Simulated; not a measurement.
A comparison from first-principles data. An insulator between metal lines should have a low permittivity, for speed and power, yet be stiff enough to survive polishing and packaging.

α-quartz SiO2 serves as the reference. Parallel walls 14 nm apart; fringing fields ignored.

Levels of theory: ε₀, ε∞: r²SCAN, linear response, mean over directions (which differ by under 30 %); Young's modulus: r²SCAN, elastic tensor, Hill average; density: r²SCAN, relaxed cell; gap: r²SCAN.

Spin–orbit coupling is left out unless named; it moves the gap of RbCl by under 0.05 eV.

```csv
crystal,ε₀ (static),ε∞,Young's modulus (GPa),density (g/cm³),E_g (eV)
"α-quartz SiO2, reference",4.47,2.38,95.7,2.64,6.60
RbCl (rock salt),4.83,2.24,21.4,2.78,5.55
α-cristobalite SiO2,3.92,2.20,65.1,2.32,6.34
MgF2 (rutile),5.11,1.95,140,3.18,8.07
```

Model: C/A = 8.854 ε₀/spacing in nm, in fF/μm²; delay and switching energy scale with C; ionic share = (ε₀ − ε∞)/ε₀.

From the table, find capacitance, relative RC delay and ionic share for α-cristobalite SiO2.


- C/A = 8.854 × 3.92/14 = 2.479 fF/μm²
- relative RC delay: 2.479/2.827 = 0.88
- ionic share: 100 × (3.92 − 2.20)/3.92 = 44 %

Rank all rows by relative RC delay, lowest first.

The same steps for every row:

```tsv
crystal	capacitance (fF/μm²)	RC delay (relative)	ionic share (%)
α-quartz SiO2, reference	2.827	1.00	47
RbCl (rock salt)	3.055	1.08	54
α-cristobalite SiO2	2.479	0.88	44
MgF2 (rutile)	3.232	1.14	62
```

In order of relative RC delay, lowest first: α-cristobalite SiO2 (0.88 ± 0.070), α-quartz SiO2 (1.00 ± 0.080) ≈ RbCl (1.08 ± 0.086) ≈ MgF2 (1.14 ± 0.091). The ± follows from allowances picked for this note (ε₀ 8 %), carried to first order and added in quadrature, each row's own inputs moving alone; ≈ joins neighbours closer than their two ± added in quadrature. 1 of the 3 others clearly beat the reference on this figure.

Moisture uptake, copper diffusion and film growth decide in practice and are not computed. Semilocal gaps as a rule run well under measured ones, by shares that differ from crystal to crystal. Crystals of Pb, Bi, Tl or Hg, those whose gap spin–orbit coupling moves by over 0.3 eV, and those of Te, I or Sb with no such test at hand were not drawn. Where several phases of a formula are at hand, those over 0.1 eV/atom above the lowest were not drawn (by r²SCAN where it compared them, else by the largest value; a layered or molecular lowest phase counts only with a dispersion term); other phases could lie lower still. The rows are a sample of insulators with ε₀ under 5.5, picked without regard to agreement with measurement. Limits of the draw: gap over 3 eV, ε₀ under 5.5; for ε, a gap over 0.5 eV at its level, values under 300, no layered crystals; for moduli and speeds, an anisotropy index under 2.5, no layered crystals; no unfamiliar magnets, and cubic perovskites only if shown or known to be stable. As a rule kept out of such tables: 4f compounds, open-shell compounds run without a Hubbard term, cells found unstable in the tests at hand, cells close to a higher symmetry, and runs set to a pressure or over 12 % in volume from the crystal's fullest run.
